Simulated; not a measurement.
W2CO2:
```xyz
5
Lattice="2.8585 0.0000 0.0000 -1.4292 2.4755 0.0000 0.0000 0.0000 37.0000" Properties=species:S:1:pos:R:3 pbc="T T F"
O      0.0000     0.0000    15.8884
W      1.4292     0.8252    17.1054
C      0.0000     0.0000    18.5000
W      0.0000     1.6503    19.8946
O      0.0000     0.0000    21.1116
```
Free-standing layer in the xy plane with vacuum along z and no interaction between images.

In-plane strain on the r²SCAN+D4-relaxed layer, atoms relaxed; the unnamed program at the r²SCAN+D4 level (PAW). Strained cells keep their symmetry and size, so buckling under compression is not allowed; words on stability below refer to the unstrained layer.

```csv
strain x / y (%),ΔE (meV/atom),tension xx (N/m),tension yy (N/m),thickness (Å),work function (eV)
-4 / -4,99.0,-30.55,-30.55,5.34,7.14
-2 / -2,23.6,-13.95,-13.95,5.28,7.12
-1 / 0,2.1,-4.82,-1.76,5.24,7.13
0 / 0,0.0,0.00,0.00,5.22,7.09
1 / 0,___,___,___,___,___
2 / 2,___,___,___,___,___
4 / 4,81.4,20.98,20.98,5.12,7.02
```

Q: Fill in the missing entries.

A: 
- 2 / 2, ΔE (meV/atom): 21.4
- 2 / 2, tension xx (N/m): 11.59
- 2 / 2, tension yy (N/m): 11.59
- 2 / 2, thickness (Å): 5.17
- 2 / 2, work function (eV): 7.08
- 1 / 0, ΔE (meV/atom): 2.0
- 1 / 0, tension xx (N/m): 4.45
- 1 / 0, tension yy (N/m): 1.69
- 1 / 0, thickness (Å): 5.21
- 1 / 0, work function (eV): 7.12

Space group P-3m1 (M2XT2 MXene (hcp sites)-type). The layer was typed in or built on a layer type; whether it exists free-standing was not checked. The cell was relaxed with r²SCAN+D4 under the symmetry of its start; whether a distortion lowers the energy is not shown. No spin polarisation was allowed. No Hubbard U is applied. Spin–orbit coupling is left out wherever it is not named.

Potentials: the later of the program's two PAW sets.
